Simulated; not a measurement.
NaSnN in space group P6_3mc (No. 186; Sn on 2a, Na on 2b, N on 2b) at seven volumes, DFT-r²SCAN with PAW potentials, shape and atoms relaxed at each. One row is withheld.

| V (Å³/atom) | P (GPa) | gap on the k-mesh (eV) |
|---|---|---|
| 15.862 | 6.66 | 1.75 |
| 16.385 | 4.04 | 1.75 |
| 16.908 | ? | ? |
| 17.431 | -0.01 | 1.48 |
| 17.954 | -1.56 | 1.34 |
| 18.477 | -2.80 | 1.21 |
| 19.000 | -3.82 | 1.09 |

### Question
Fit the shown pressures and predict the withheld one.

### Answer
P = (3/2)B₀(x^(7/2) − x^(5/2))[1 + (3/4)(B′ − 4)(x − 1)] with x = (V₀/V)^(2/3). Least squares on the six rows gives V₀ = 17.426 Å³/atom, B₀ = 55.5 GPa, B′ = 5.21. At V = 16.908, x = 1.0203 and P = 1.81 GPa. The run itself gave 1.84 GPa.

### Question
Do the same for the gap.

### Answer
A parabola in y = ln(V/V₀) gives E_g = 1.49 + (-4.0)y + (-9)y² eV; at y = -0.0302 that is 1.60 eV. The run gave 1.63 eV.

The workflow started from an entry of the Crystallography Open Database (COD, 220 K). Whether it is the stable phase at ambient conditions was not checked. Symmetry was held in the r²SCAN relaxation; whether a distortion lowers the energy is not shown. Scalar-relativistic: spin–orbit coupling is off unless named, which matters more the heavier the elements.

Potentials: the later of the program's two PAW sets.
